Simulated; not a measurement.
Be$_{2}$C:
```cif
data_C4Be8
_chemical_formula_sum 'Be8 C4'
_space_group_name_H-M_alt 'Fm-3m'
_space_group_IT_number 225
_space_group_name_Hall '-F 4 2 3'
_cell_length_a 4.26833
_cell_length_b 4.26833
_cell_length_c 4.26833
_cell_angle_alpha 90.000
_cell_angle_beta 90.000
_cell_angle_gamma 90.000
loop_
_atom_site_label
_atom_site_type_symbol
_atom_site_symmetry_multiplicity
_atom_site_Wyckoff_symbol
_atom_site_fract_x
_atom_site_fract_y
_atom_site_fract_z
_atom_site_occupancy
Be1 Be 8 c 0.25000 0.25000 0.25000 1
C1 C 4 a 0.00000 0.00000 0.00000 1
```
(The calculation used a cell of 3 atoms; values per cell refer to that cell.)

Relaxed with LDA.

### Question
Decompose the optical modes at the zone centre into irreducible representations, and say which are infrared and Raman allowed.

### Answer
Point group m-3m: Γ_opt = T1u + T2g. Infrared: T1u. Raman: T2g.

### Question
Assign frequencies (DFPT, plane-wave PAW LDA; without the LO–TO term).

### Answer
T1u 674, T2g 722 cm⁻¹.

Symmetry was held in the LDA relaxation; phonons on a q-mesh show no instability.

Potentials: the later of the program's two PAW sets.
